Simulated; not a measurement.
Consider the following.

MgO:
```
CELL_PARAMETERS angstrom
      0.00000     2.10710     2.10710
      2.10710     0.00000     2.10710
      2.10710     2.10710     0.00000
ATOMIC_POSITIONS crystal
  Mg 0.50000 0.50000 0.50000
  O  0.00000 0.00000 0.00000
```

This is the PBEsol-relaxed structure.

Task: All from the unnamed program at the PBEsol level (PAW), unless another level is named. Estimate the static dielectric constant ε0 (ions relaxed, cell fixed).

Result: 10.4.

Task: Next, the Born charges (a third of the trace)?

Result: Mg +1.98, O -1.98 e.

Task: Next, the electronic dielectric constant ε∞ (DFPT)?

Result: 3.25.

Space group Fm-3m (rock salt). Symmetry was held in the PBEsol relaxation; phonons on a q-mesh show no instability.

Potentials: the later of the program's two PAW sets.
